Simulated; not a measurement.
ZrCl3:
Space group P-1 (No. 2); a = 6.186 Å, b = 6.199 Å, c = 7.077 Å, α = 90.00°, β = 115.55°, γ = 118.08°

```csv
atom,site,symmetry,x,y,z
Zr,2i,1,0.1426,0.8570,0.0003
Cl,2i,1,0.3457,0.0748,0.7697
Cl,2i,1,0.3383,0.2470,0.2701
Cl,2i,1,0.0011,0.4245,0.7711
```

Relaxed at zero pressure with r²SCAN+D4 in a plane-wave PAW code.

Question: The volume is raised by 3 % and shape and atoms relax at that volume. What pressure results, and how do the axes share the change?

Answer: -0.4 GPa; a 0.4 %, b 0.3 %, c 1.8 %; the energy rises by 1 meV/atom.

Question: The gap sampled on the k-mesh is 0.58 eV before. And after?

Answer: 0.61 eV.

Question: Give the new structure.

Answer: 
Space group P-1 (No. 2); a = 6.209 Å, b = 6.218 Å, c = 7.201 Å, α = 90.01°, β = 115.19°, γ = 117.97°

```tsv
atom	site	symmetry	x	y	z
Zr	2i	1	0.1425	0.8572	0.0002
Cl	2i	1	0.3491	0.0753	0.7751
Cl	2i	1	0.3326	0.2429	0.2658
Cl	2i	1	0.0022	0.4256	0.7761
```

The phase is kept; no other phase was compared at this pressure.

The first step of the workflow began from a Materials Project structure, measured or hypothetical; the Crystallography Open Database copy checked does not list it. COD files the formula under space group No. 12, so this cell is another polymorph or a model. Its standing as an ambient phase is unchecked. The r²SCAN+D4 relaxation kept the symmetry of its start; its stability against distortions is not shown here. The run is not spin-polarised. Scalar-relativistic: spin–orbit coupling is off unless named, which matters more the heavier the elements.

Potentials: the later of the program's two PAW sets.
